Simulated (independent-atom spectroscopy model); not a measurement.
Simulated: angle-resolved photoelectron peak ratio of a uniform film on a substrate, with effective attenuation lengths from TPP-2M inelastic mean free paths (nominal band gaps) corrected for elastic scattering by the single-scattering albedo, Dirac-Hartree-Slater cross sections, magic-angle geometry in the dipole approximation. Angles are from the surface normal. Film Cr (6.73 g/cm³) on Si (2.33 g/cm³), photon energy 5414.7 eV, peaks Cr 2s (film) and Si 1s (substrate).

Attenuation lengths: 5.56 nm for the film peak in the film, 4.35 nm for the substrate peak in the film and 6.42 nm in the substrate.

Question: The model is R = R∞·[1 − exp(−d/(L_f cos θ))]/exp(−d/(L_s cos θ)), with L_f and L_s the lengths of the film and substrate peaks in the film, and R∞ = 0.5625 the ratio of the two bulk signals. How thick is the film?

```
emission angle (°)  film/substrate ratio
                 0                0.0708
                10                0.0720
                20                0.0758
                30                0.0830
                40                0.0951
                45                 0.104
                50                 0.116
                55                 0.132
```

Answer: d = 0.64 nm. At normal emission 1 − exp(−d/L_f) = 0.109 and exp(−d/L_s) = 0.863, which gives R ≈ 0.0708.
